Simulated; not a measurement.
The start is a generated cell, GeSe built in the MnP structure type. The cell and all atomic positions are relaxed at zero pressure with PBEsol (plane waves to 420 eV, PAW, scalar-relativistic). The first steps use a coarse 4×7×4 k-mesh.

Initial structure:
```
GeSe
1.0
    5.75481     0.00000     0.00000
    0.00000     3.49158     0.00000
    0.00000     0.00000     6.48119
Ge Se
4 4
Cartesian
  2.90963   0.87289   4.50572
  0.03223   0.87289   5.21606
  2.84518   2.61868   1.97547
  5.72258   2.61868   1.26513
  3.95873   0.87289   0.45109
  1.08133   0.87289   2.78950
  1.79608   2.61868   6.03010
  4.67348   2.61868   3.69168
```

### Question
How much energy is released per atom?

### Answer
0.66 eV/atom.

### Question
How does the volume change?

### Answer
+33.2 %, from 16.28 to 21.69 Å³/atom.

### Question
How do the shortest distances between atoms change?

### Answer
The closest pairs of elements (up to four, under 3.6 Å), start → end: Ge–Se 2.51 → 2.58 Å; Se–Se 2.92 → 3.54 Å; Ge–Ge 2.96 → 3.33 Å.

### Question
Is the relaxed structure metallic? Give its gap.

### Answer
No clear gap: the sampled points leave 0.14 eV away from the symmetry points, which may be a band crossing missed between them.

### Question
What does it relax into? Give the structure.

### Answer

```cif
data_Ge4Se4
_chemical_formula_sum 'Ge4 Se4'
_space_group_name_H-M_alt 'Pnma'
_space_group_IT_number 62
_space_group_name_Hall '-P 2ac 2n'
_cell_length_a 7.82810
_cell_length_b 3.85068
_cell_length_c 5.75595
_cell_angle_alpha 90.000
_cell_angle_beta 90.000
_cell_angle_gamma 90.000
loop_
_space_group_symop_operation_xyz
  'x, y, z'
  '-x, -y, -z'
  '-x+1/2, -y, z+1/2'
  'x+1/2, y, -z+1/2'
  'x+1/2, -y+1/2, -z+1/2'
  '-x+1/2, y+1/2, z+1/2'
  '-x, y+1/2, -z'
  'x, -y+1/2, z'
loop_
_atom_site_label
_atom_site_type_symbol
_atom_site_symmetry_multiplicity
_atom_site_Wyckoff_symbol
_atom_site_fract_x
_atom_site_fract_y
_atom_site_fract_z
_atom_site_occupancy
Ge1 Ge 4 c 0.11283 0.25000 0.67875 1
Se1 Se 4 c 0.16702 0.25000 0.12170 1
```

The space group stays Pnma (No. 62) (the run could not lower it), with 8 atoms in the primitive cell. Final values are on a 5×9×6 k-mesh of the relaxed cell. No spin polarisation in the result.

The run could not lose the symmetry of its start; a randomly shaken copy of 8 atoms returns to this structure.

The first start was generated by placing the elements on the sites of a structure type. A measured structure of GeSe has the same space group, Pnma (No. 62); the sites were not compared with it.
